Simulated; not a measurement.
Cells of HfO2 relaxed with PBEsol (plane waves to 420 eV, PAW, scalar-relativistic), each with a space-group label. One label is wrong.

**A**, labelled P4₂/mnm (No. 136)
```
CELL_PARAMETERS angstrom
      4.83011     0.00000     0.00000
      0.00000     4.83011     0.00000
      0.00000     0.00000     3.20974
ATOMIC_POSITIONS crystal
  Hf 0.00000 0.00000 0.00000
  Hf 0.50000 0.50000 0.50000
  O  0.19497 0.80503 0.50000
  O  0.80503 0.19497 0.50000
  O  0.69497 0.69497 0.00000
  O  0.30503 0.30503 0.00000
```

**B**, labelled Fm-3m (No. 225)
```yaml
crystal:
  lattice:
    - [0.00000, 2.52190, 2.52190]
    - [2.52190, 0.00000, 2.52190]
    - [2.52190, 2.52190, 0.00000]
  atoms:
    - { symbol: Hf, position: [0.00000, 0.00000, 0.00000] }
    - { symbol: O, position: [0.25000, 0.25000, 0.25000] }
    - { symbol: O, position: [0.75000, 0.75000, 0.75000] }
```

**C**, labelled Pbca (No. 61)
```
CELL_PARAMETERS angstrom
      3.56707     0.00000     0.00000
      0.00000     3.56707     0.00000
      0.00000     0.00000     5.16596
ATOMIC_POSITIONS crystal
  Hf 0.00000 0.00000 0.00000
  Hf 0.50000 0.50000 0.50000
  O  0.00000 0.50000 0.20009
  O  0.00000 0.50000 0.70010
  O  0.50000 0.00000 0.29990
  O  0.50000 0.00000 0.79990
```

**Question.** Which label is wrong, and what should it be (tolerance 0.01 Å)?

**Answer.** C: its symmetry is P4₂/nmc, origin choice 1 (No. 137), tP6; a = b = 3.5671 Å, c = 5.1660 Å, α = β = γ = 90.00°.

Each run could gain symmetry but not lose that of its start, so entries can be saddle points. From databases, or of a type measured for this composition: Fm-3m, cF12, fluorite type; P4₂/mnm, tP6, rutile type; P4₂/nmc, tP6, the known tetragonal high-temperature phase of HfO2.

No spin polarisation in the result.
